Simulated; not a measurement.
Calculated electric field gradients for K₂PtC₆N₆

The cell is an entry of the Crystallography Open Database (COD), its atoms then relaxed with PBE in this cell.

```cif
data_K2PtC6N6
_symmetry_space_group_name_H-M 'P-31m'
_symmetry_Int_Tables_number 162
_cell_length_a 7.3928
_cell_length_b 7.3928
_cell_length_c 6.6613
_cell_angle_alpha 90.000
_cell_angle_beta 90.000
_cell_angle_gamma 120.000
loop_
_atom_site_label
_atom_site_type_symbol
_atom_site_symmetry_multiplicity
_atom_site_Wyckoff_symbol
_atom_site_fract_x
_atom_site_fract_y
_atom_site_fract_z
K K 2 d 0.3333 0.6667 0.5000
Pt Pt 1 a 0.0000 0.0000 0.0000
C C 6 k 0.2230 0.2230 0.1740
N N 6 k 0.3513 0.3513 0.2751
```

One atom of each set is listed.

All values are calculated (DFT, r2SCAN, plane waves and PAW, scalar-relativistic, 500 eV cutoff, Γ-centred 5×5×5 k-points, Fermi–Dirac smearing 0.05 eV), not measured.

V_zz is the principal component of the electric field gradient with the largest magnitude, η = (V_xx − V_yy)/V_zz and C_Q = eQV_zz/h.

⁴¹K: I = 3/2, Q = 73.40 mb; ¹⁴N: I = 1, Q = 20.44 mb. Nuclear quadrupole moments: year-2017 set (Pyykkö).

(1) What field gradients does the calculation give at each kind of site?

Results:

(1) 

| site | atoms | first shell | V_zz (10²¹ V/m²) | η | C_Q (MHz) |
| --- | --- | --- | --- | --- | --- |
| K | 2 | 6 N at 2.83 Å | 0.77 | 0.00 | 1.37 |
| Pt | 1 | 6 C at 2.02 Å | -0.35 | 0.00 | – |
| C | 6 | 1 N at 1.16 Å, 1 Pt at 2.02 Å, angle 180° | -4.32 | 0.07 | – |
| N | 6 | 1 C at 1.16 Å; also 2 K at 2.83 Å, 1 Pt at 3.18 Å | -7.45 | 0.00 | -3.68 |

An axis of threefold or higher order runs through K and Pt, so V_zz lies along it and η is zero. At C V_zz points along the shorter of its two bonds, to N (within 1°). At N V_zz points along its bond to C (within 1°).

Pt, C have no stable isotope with a ground-state quadrupole moment in the table, so no C_Q is given.

The largest force is 0.9 eV/Å, so the atoms aren't at the calculated equilibrium and relaxing them would move these values. Spin–orbit coupling is left out, which by the program's warning shifts gradients at and beside heavy atoms such as Pt by some per cent, and by up to a factor of two. With these PAW files V_zz is typically within 2 to 3 % of all-electron values, but misses above 10 % occur on Pt. The database entry as given showed forces above 3 eV/Å or a pressure above 30 GPa, though relaxing it moves no atom far.

Hardware: 1 thread of Arm Neoverse V1 (aarch64; 28 cores open to the job, memory cap 3.0 GiB, no GPU), a shared host with a load of 1.0 a core. Wall time 74 s, CPU time 74 s, peak memory 1.3 GiB.
